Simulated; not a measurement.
Ti3AlC:
```cif
data_CAlTi3
_chemical_formula_sum 'Ti3 Al1 C1'
_space_group_name_H-M_alt 'Pm-3m'
_space_group_IT_number 221
_space_group_name_Hall '-P 4 2 3'
_cell_length_a 4.14027
_cell_length_b 4.14027
_cell_length_c 4.14027
_cell_angle_alpha 90.000
_cell_angle_beta 90.000
_cell_angle_gamma 90.000
loop_
_atom_site_label
_atom_site_type_symbol
_atom_site_symmetry_multiplicity
_atom_site_Wyckoff_symbol
_atom_site_fract_x
_atom_site_fract_y
_atom_site_fract_z
_atom_site_occupancy
Ti1 Ti 3 c 0.00000 0.50000 0.50000 1
Al1 Al 1 a 0.00000 0.00000 0.00000 1
C1 C 1 b 0.50000 0.50000 0.50000 1
```

Relaxed with PBEsol.

Task: Decompose the optical modes at the zone centre into irreducible representations, and say which are infrared and Raman allowed.

Result: Point group m-3m: Γ_opt = 3T1u + T2u. Infrared: T1u. Raman: none.

Task: Assign frequencies (DFPT, plane-wave PAW PBEsol).

Result: T1u 228, T1u 262, T2u 266, T1u 707 cm⁻¹.

The first step of the workflow began from a Materials Project structure, measured or hypothetical; the Crystallography Open Database copy checked does not list it. Its standing as an ambient phase is unchecked. The cell was relaxed with PBEsol under the symmetry of its start; of distortions, only those at the zone centre were tested. No spin polarisation was allowed. As this level gives no gap, phonon frequencies hold no LO–TO term and depend on the k-mesh and smearing (Fermi–Dirac, 0.1 eV here).

Potentials: the later of the program's two PAW sets.
